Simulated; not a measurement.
MgSe (rock salt, space group No. 225) at seven volumes, DFT-PBE with PAW potentials, scaled uniformly. One row is withheld.

```tsv
V (Å³/atom)	P (GPa)
19.012	?
19.639	4.26
20.265	1.96
20.892	0.00
21.519	-1.69
22.146	-3.14
22.773	-4.38
```

Problem. Fit the shown pressures and predict the withheld one.

Solution. P = (3/2)B₀(x^(7/2) − x^(5/2))[1 + (3/4)(B′ − 4)(x − 1)] with x = (V₀/V)^(2/3). Least squares on the six rows gives V₀ = 20.891 Å³/atom, B₀ = 60.7 GPa, B′ = 4.13. At V = 19.012, x = 1.0648 and P = 6.95 GPa. The run itself gave 6.94 GPa.

Space group Fm-3m (rock salt). Symmetry was held in the PBE relaxation.

Potentials: the later of the program's two PAW sets.
